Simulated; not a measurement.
# Ag3BiAs under compression: one row to predict

The structure comes from a generated guess, relaxed at this level; another structure or a mixture of phases may lie lower.

These are results of DFT PBE, scalar-relativistic, plane waves, PAW, not measurements. The final run on the 5-atom cell used 420 eV, a Γ-centred 10×10×10 mesh, 0.10 eV smearing and no spin polarisation.

```xyz
5
Lattice="-2.2265 2.2265 5.8868 2.2265 -2.2265 5.8868 2.2265 2.2265 -5.8868" Properties=species:S:1:pos:R:3 pbc="T T T"
Ag    0.0000    2.2265    2.8772
Ag    2.2265    0.0000    2.8772
Ag    0.0000    0.0000    6.8745
Bi    0.0000    0.0000    0.7798
As    0.0000    0.0000    4.2516
```

The cell was set to several volumes, with shape and atoms relaxed at each where symmetry leaves them free. Pressure is positive in compression, and energies count from the lowest row. No row has a gap on its mesh.

```csv
row,V (Å³/atom),P (GPa),ΔE (meV/atom)
1,20.544,7.39,56.6
2,21.245,?,?
3,21.945,2.99,11.8
4,22.645,1.33,2.7
5,23.346,-0.02,0.0
6,24.046,-1.10,2.4
7,24.746,-2.07,9.3
8,25.680,-3.07,24.3
```

Question: Find B = −V·ΔP/ΔV from rows 4 and 6 and from rows 1 and 3, and from the two its slope B′ and its value B0 at zero pressure.

Answer: Rows 4 and 6 give −(22.645 + 24.046)/2 × (-1.10 − (1.33))/(24.046 − 22.645) = 40.5 GPa at a mean pressure of 0.11 GPa. Rows 1 and 3 give −(20.544 + 21.945)/2 × (2.99 − (7.39))/(21.945 − 20.544) = 66.7 GPa at a mean pressure of 5.19 GPa. So B′ = (66.7 − 40.5)/(5.19 − (0.11)) = 5.16 and B0 = 40.5 − 5.16 × (0.11) = 39.9 GPa. A third-order Birch–Murnaghan fit to all the energies gives B0 = 41.0 GPa and B′ = 5.7.

Question: Estimate the pressure and energy of row 2.

Answer: From row 5, V0 = 23.346 × (1 + (-0.02)/39.9) = 23.334 Å³/atom. Murnaghan's form P = (B0/B′)·[(V0/V)^B′ − 1] gives (39.9/5.16) × [(23.334/21.245)^5.16 − 1] = 4.81 GPa; the computed pressure is 5.10 GPa, so the estimate is off by -0.29 GPa. The work of compression from row 3, with the mean of the two pressures, gives ΔE = 11.8 + (4.81 + 2.99)/2 × (21.945 − 21.245)/160.2 × 1000 = 28.8 meV/atom (1 eV/Å³ = 160.2 GPa); the computed value is 29.2 meV/atom.

Spin–orbit coupling, which can matter for Bi, is left out. The cell is a metal run without spin; a magnetic state may lie lower. All volumes keep the k mesh of the relaxed cell. A structure relaxed within its symmetry needn't be a true minimum.

Wall times with 5 atoms in the input, where recorded: PBE fixed-volume relaxation (7 runs), 52 to 85 s each; PBE cell relaxation (2 runs), 40 to 91 s each. They ran on one thread of AMD EPYC 9R45 (Zen 5). Launch command: `dft run input.yaml --threads 1 --pin off --max-ram 2560MiB --backend cpu --events-out ev --progress --plain --runs-dir out`. The times give a sense of scale, and aren't a controlled comparison. The hosts were shared, and the program was a development build.
